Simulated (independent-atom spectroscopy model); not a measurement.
Model calculation of the specular X-ray reflectivity by Parratt recursion with Névot-Croce roughness and Henke factors; no beam divergence or background; θ is the grazing angle of incidence, not 2θ. Photon energy 8047.8 eV (λ = 1.5406 Å).

**Question.** A film of CoSi₂ lies on Si (density 2.33 g/cm³, roughness 0.21 nm). What thickness, density and surface roughness give this curve?

```tsv
θ (°)	log₁₀ R
0.07	-0.02
0.09	-0.02
0.11	-0.03
0.13	-0.03
0.15	-0.04
0.17	-0.05
0.19	-0.06
0.21	-0.07
0.23	-0.09
0.25	-0.12
0.27	-0.16
0.29	-0.30
0.31	-0.72
0.33	-0.79
0.35	-1.24
0.37	-1.29
0.39	-1.25
0.41	-1.64
0.43	-1.91
0.45	-1.66
0.47	-1.73
0.49	-2.17
0.51	-2.35
0.53	-2.05
0.55	-2.06
0.57	-2.43
0.59	-2.84
0.61	-2.48
0.63	-2.34
0.65	-2.55
0.67	-3.09
0.69	-3.04
0.71	-2.68
0.73	-2.68
0.75	-3.03
0.77	-3.62
0.79	-3.19
0.81	-2.93
0.83	-3.02
0.85	-3.49
```

**Answer.** The curve was made with thickness 43.4 nm, density 4.39 g/cm³ and roughness 0.77 nm. In a fit the fringe spacing fixes the thickness, the fringe contrast, and the critical angle where the film's is the higher one, the density, and the decay at high angle the roughness. Three successive clear minima on this grid, from 0.59° to 0.77°, give λ/(2Δsin θ) ≈ 49 nm without a refraction correction.
